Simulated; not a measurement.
Input:

Input:
```yaml
crystal:
  lattice:
    - [3.79408, 0.0, 0.0]
    - [0.0, 3.79408, 0.0]
    - [0.0, 0.0, 3.79408]
  atoms:
    - { symbol: Os, position: [0.0, 0.5, 0.5] }
    - { symbol: Os, position: [0.5, 0.5, 0.0] }
    - { symbol: Os, position: [0.5, 0.0, 0.5] }
    - { symbol: Ir, position: [0.0, 0.0, 0.0] }
kpoints:
  mp_grid: { grid: [9, 9, 9] }
basis: { xc_grid: 2 }
hamiltonian:
  xc: pbesol
  pseudopotentials: { paw: { folder: ./paw }, kind: paw }
scf:
  occupations: { method: gaussian, width: 0.1 }
relax:
  f_tol: 0.02
  max_steps: 150
  cell: {}
output: { eigenvalues: true }
```

Output (shortened):

```
Pseudopotential: Os, paw, valence charge 16
Pseudopotential: Ir, paw, valence charge 17
Functional definition: PBEsol
Crystal: 4 atoms, lattice volume = 54.616 Å³
Basis set: ecut = 420 eV, 1045 PW (Γ), exchange–correlation on 54×54×54 points (8 copies of the dense FFT grid, shifted against one another)
Bands: 39, of which v1, the nominal top of the filled ones, is band 33 counted from 1 (32 counted from 0)
Symmetry: 48 space group operations
Space group: Pm-3m (ITA 221), of the structure as read, at distance tolerance 3.8e-5 Å
k-points: 35 of 729
SCF 1 converged in 7 iterations: F = -45557.088498 eV  dr2 = 1.27e-8
relax step   1: F+E_penalty+E_count = -45557.08849764 eV  Δ(F+E_penalty+E_count) = +0.000e0 eV  max|allowed force component| = 0.0 eV/Å  Δτ_max = 0.0000 Å  P = +9.110 GPa  Ω = 54.616 Å³  (7 SCF iters, dr2 threshold 1.00e-7 eV, accepted)
Crystal: 4 atoms, lattice volume = 58.023 Å³
Basis set: ecut = 420 eV, 1141 PW (Γ), exchange–correlation on 54×54×54 points (8 copies of the dense FFT grid, shifted against one another)
SCF 2 converged in 6 iterations: F = -45557.007590 eV  dr2 = 4.92e-9
relax step   2: F+E_penalty+E_count = -45557.00758971 eV  Δ(F+E_penalty+E_count) = +8.091e-2 eV  max|allowed force component| = 0.0 eV/Å  Δτ_max = 0.0000 Å  P = -15.068 GPa  Ω = 58.023 Å³  energy of the carried Pulay correction = -2.343e-3 eV  (6 SCF iters, …
Crystal: 4 atoms, lattice volume = 55.852 Å³
SCF 3 converged in 8 iterations: F = -45557.119390 eV  dr2 = 1.12e-12
relax step   3: F+E_penalty+E_count = -45557.11938995 eV  Δ(F+E_penalty+E_count) = -3.089e-2 eV  max|allowed force component| = 0.0 eV/Å  Δτ_max = 0.0000 Å  P = -0.666 GPa  Ω = 55.852 Å³  energy of the carried Pulay correction = -8.666e-4 eV  (8 SCF iters, accepted)
Crystal: 4 atoms, lattice volume = 55.763 Å³
SCF 4 converged in 6 iterations: F = -45557.119638 eV  dr2 = 1.43e-12
relax step   4: F+E_penalty+E_count = -45557.11963799 eV  Δ(F+E_penalty+E_count) = -2.480e-4 eV  max|allowed force component| = 0.0 eV/Å  Δτ_max = 0.0000 Å  P = -0.002 GPa  Ω = 55.763 Å³  energy of the carried Pulay correction = -8.047e-4 eV  (6 SCF iters, …
Crystal: 4 atoms, lattice volume = 55.763 Å³
SCF 5 converged in 8 iterations: F = -45557.120426 eV  dr2 = 6.49e-17
relax step   5: F+E_penalty+E_count = -45557.12042551 eV  Δ(F+E_penalty+E_count) = -7.875e-4 eV  max|allowed force component| = 0.0 eV/Å  Δτ_max = 0.0000 Å  P = -0.012 GPa  Ω = 55.763 Å³  stress off target by 1.21e-2 GPa  SCF on the basis re-selected at this …
SCF converged after 8 iterations
Stability not checked: this state was not tested for a lower state beside it, because too few of the mixer's solves of this state at the end of the SCF gave a …
Free energy (F): -45557.120426 eV
Harris-Foulkes:  -45557.120426 eV  (|F-HF|=1.46e-11)
Internal energy: -45557.108861 eV  (E = F + TS)
E sigma→0 (E₀):  -45557.114643 eV
Entropy (-TS):   -0.011565 eV (-2.891 meV/atom)
Fermi energy:    25.962807 eV
--- Per-component energies (eV) ---
  E_band       = -277.182298
  E_kinetic    = 2017.833741
  E_local      = -3818.509525  (includes V_loc(G=0)·N_el)
  E_nonlocal   = 790.985608
  E_hartree    = 1383.616847
  E_xc         = -927.935640
  E_vxc        = -995.823767  (∫ρ·V_xc dr)
  E_paw        = -35874.500788  (= ΣΔE_a)
  E_vpaw       = -1038.903693  (= ΣTr[D̂ρ^β])
  E_aug_tail   = 0.001643  (compensation charges beyond the density's cutoff)
  E_ewald      = -9129.610089
  E_core_change = 1.009341  (= ΣΔE_core)
  E_smearing   = -0.011565  (= −TS)
  E_closure    = 0.000000  (closes the sum)
  Σ components = -45557.120426   (vs F -45557.120426, Δ=0.00e0)
--- Forces (eV/Å), atoms counted from 1 ---
  atom   1  Os     0.00000000     0.00000000     0.00000000
  atom   2  Os     0.00000000     0.00000000     0.00000000
  atom   3  Os     0.00000000     0.00000000     0.00000000
  atom   4  Ir     0.00000000     0.00000000     0.00000000
  max |Σ_I F_I| component: 0.0 eV/Å
--- Stress (GPa, compression-positive) ---
       -0.012104       0.000000       0.000000
        0.000000      -0.012104       0.000000
        0.000000       0.000000      -0.012104
  P = ⅓ Tr σ = -0.0121 GPa (-0.121 kbar)
--- Band table (eV; the first three rows and the last of 35) ---
  k-point 0: bands = ["-66.9169", "-60.6356", "-60.5339", "-60.5339", "-23.7388", "-23.7388", "-23.7388", "-20.3119", "-20.3119", "-20.3119", "-19.8785", "-19.8785", "-19.8785", "-19.5904", "-19.5904", "-19.5904", "14.8756", "18.0866", "18.0866", "18.1453", …
  k-point 1: bands = ["-66.9168", "-60.6330", "-60.5366", "-60.5339", "-23.7373", "-23.7373", "-23.7369", "-20.3013", "-20.3013", "-20.2945", "-19.8825", "-19.8825", "-19.8801", "-19.6162", "-19.6002", "-19.6002", "15.0702", "18.1861", "18.2371", "18.2904", …
  k-point 2: bands = ["-66.9167", "-60.6253", "-60.5443", "-60.5338", "-23.7337", "-23.7337", "-23.7323", "-20.2724", "-20.2724", "-20.2430", "-19.8939", "-19.8939", "-19.8842", "-19.6891", "-19.6260", "-19.6260", "15.6346", "18.4084", "18.6593", "18.7278", …
  k-point 34: bands = ["-66.9163", "-60.5696", "-60.5666", "-60.5666", "-23.7563", "-23.7563", "-23.7538", "-20.5598", "-20.2150", "-20.2090", "-20.2090", "-19.6477", "-19.6477", "-19.6347", "-19.6278", "-19.6278", "17.9773", "18.0840", "18.1173", "18.1173", …
--- Relaxed structure (4 steps of the walk, 3 accepted, 1 SCFs on fresh bases) ---
  F+E_penalty+E_count = -45557.12042551 eV   max|allowed force component| = 0.0 eV/Å   (the final SCF, on the basis selected at the relaxed cell)
  cell:  # Å, volume = 55.7625 Å³
    - [3.8204471815658336, 0.0, 0.0]
    - [0.0, 3.8204471815658336, 0.0]
    - [0.0, 0.0, 3.8204471815658336]
  atoms:
    - { symbol: Os, position: [3.367349439127405e-47, 0.5, 0.5] }
    - { symbol: Os, position: [0.5, 0.5, -7.694544660831352e-48] }
    - { symbol: Os, position: [0.5, 1.4399519875621704e-48, 0.5] }
    - { symbol: Ir, position: [-2.0871452392505045e-46, 1.442727123905879e-48, -7.694544660831352e-48] }
```

Cost: roughly 18 core-seconds on shared cores.

The start of the workflow was typed in or built on a structure type; neither database checked (COD, Materials Project) lists it. Whether it is the stable phase at ambient conditions was not checked. The PBEsol relaxation kept the symmetry of its start; whether a distortion lowers the energy is not shown. No spin polarisation was allowed. Scalar-relativistic: spin–orbit coupling is off unless named, which matters more the heavier the elements.

Potentials: the earlier of the program's two PAW sets. The files were generated under PBE; for other functionals the program regenerates the frozen cores, and for LDA and PBEsol the local potential too.

The program is a plane-wave DFT code.
